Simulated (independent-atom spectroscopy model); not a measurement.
Calculated thin-foil intensities (RBEB ionisation, xraylib yields and rates) for an ideal detector. Only a fixed set of main lines is modelled (Kα, Kβ; from Sc Lℓ, Lη, Lα, Lβ1-4,6,15, Lγ1-3; from Gd Mα and Mβ, which are rough), and Siegbahn partners within 80 eV are merged at their weighted mean. Lines under 0.5 % are left out. Conditions: 200 keV beam, spectrum up to 20 keV.

Question: Every element of the compound shows at least one peak. Which elements are present, and in what ratio?

```csv
energy (keV),relative intensity
0.392,49.6
0.525,57.2
2.010,100.0
2.136,4.4
```

In this model the signal per atom, relative to the largest, is 0.496 for the peak at 0.392, 0.572 for the peak at 0.525, 1.00 for the peak at 2.010.

Answer: PNO. Assignments: 0.392 N Kα1,2, 0.525 O Kα1,2, 2.010 P Kα1,2, 2.136 P Kβ1,3. Intensity over signal per atom gives N 49.6/0.496 ≈ 100, O 57.2/0.572 ≈ 100, P 100.0/1.00 ≈ 100, in the ratio 1 : 1 : 1.
